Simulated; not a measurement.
CeO:
```
CeO
1.0
    0.00000     2.48378     2.48378
    2.48378     0.00000     2.48378
    2.48378     2.48378     0.00000
Ce O
1 1
Direct
  0.00000   0.00000   0.00000
  0.50000   0.50000   0.50000
```

Relaxed with r²SCAN. Special points in fractions of this cell's reciprocal vectors: Γ (0.000, 0.000, 0.000); X (0.500, 0.000, 0.500); U (0.625, 0.250, 0.625); K (0.375, 0.375, 0.750); L (0.500, 0.500, 0.500); W (0.500, 0.250, 0.750).

Problem. List the band energies nearest the Fermi level at these points for r²SCAN with spin–orbit coupling (plane waves, PAW).

Solution. In eV from the Fermi level; about four levels below and three above (degenerate sets whole), none deeper than 8.9 eV; points with the same levels are listed once.

| k | below | above |
|---|---|---|
| Γ | -5.21 -5.21 -5.21 -5.21 -0.36 -0.36 | 0.91 0.91 0.91 0.91 |
| X | -4.19 -4.19 -2.57 -2.57 | 0.37 0.37 0.40 0.40 |
| U | -4.49 -4.49 -1.04 -1.04 | 0.25 0.25 0.38 0.38 |
| L | -6.65 -6.65 -6.65 -6.65 | 0.02 0.02 0.31 0.31 |
| W | -0.26 -0.26 -0.21 -0.21 | 0.40 0.40 0.62 0.62 |

Space group Fm-3m (rock salt). The first step of the workflow began from a Materials Project structure, measured or hypothetical; the Crystallography Open Database copy checked does not list it. Whether it is the stable phase at ambient conditions was not checked. The r²SCAN relaxation kept the symmetry of its start; of distortions, only those at the zone centre were tested. No spin polarisation was allowed. The 4f shell is in the valence. No Hubbard U is applied. Without spin polarisation and U, an open-shell compound can come out a false metal.

Potentials: the later of the program's two PAW sets.
